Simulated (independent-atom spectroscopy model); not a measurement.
**CeNiGe₃: ion backscattering**

Material: CeNiGe₃, density 7.323 g/cm³ (from a DFT-relaxed cell). Calculated for a thin film: kinematic factor at the mean atomic weight, Rutherford cross section in the laboratory frame with L'Ecuyer screening, area = atoms × cross section. Energy loss, isotope splitting and nuclear resonances are left out, resolution is ideal, and atoms about as light as the ion give no peak.

Conditions: 1.5 MeV ⁴He ions, scattering angle 120°.

| energy (keV) | assignment | relative intensity | kinematic factor | cross section (b/sr) |
| --- | --- | --- | --- | --- |
| 1222 | Ni | 23.4 | 0.8147 | 3.18 |
| 1271 | Ge | 91.8 | 0.8475 | 4.15 |
| 1377 | Ce | 100.0 | 0.9178 | 13.6 |

Q: How do the shares of the listed intensity compare with the atomic fractions?

A: Ce: 46.5 % of the intensity, 20.0 % of the atoms; Ge: 42.7 % of the intensity, 60.0 % of the atoms; Ni: 10.9 % of the intensity, 20.0 % of the atoms. The Rutherford cross section grows roughly as Z².
